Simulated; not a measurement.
Sb$_{2}$Te$_{3}$:
Space group R-3m, hexagonal axes (No. 166); a = b = 4.3378 Å, c = 31.3866 Å, α = β = 90.00°, γ = 120.00°

| atom | site | symmetry | x | y | z |
|---|---|---|---|---|---|
| Sb | 6c | 3m | 0.0000 | 0.0000 | 0.3967 |
| Te | 3a | -3m | 0.0000 | 0.0000 | 0.0000 |
| Te | 6c | 3m | 0.0000 | 0.0000 | 0.2157 |
(The calculation used a cell of 5 atoms; values per cell refer to that cell.)

Relaxed at zero pressure with plane-wave PAW PBE.

### Question
The volume is raised by 6 % and shape and atoms relax at that volume. What pressure results, and how do the axes share the change?

### Answer
-0.3 GPa; a 0.0 %, b 0.0 %, c 6.1 %; the energy rises by 3 meV/atom.

### Question
The gap sampled on the k-mesh is 0.19 eV before. And after?

### Answer
0.51 eV.

### Question
Give the new structure.

### Answer

Space group R-3m, hexagonal axes (No. 166); a = b = 4.337 Å, c = 33.287 Å, α = β = 90.00°, γ = 120.00°

```csv
atom,site,symmetry,x,y,z
Sb,6c,3m,0.0000,0.0000,0.3934
Te,3a,-3m,0.0000,0.0000,0.0000
Te,6c,3m,0.0000,0.0000,0.2222
```

The phase is kept; no other phase was compared at this pressure.

The cell was relaxed with PBE under the symmetry of its start. Spin–orbit coupling is left out wherever it is not named.

Potentials: the later of the program's two PAW sets.
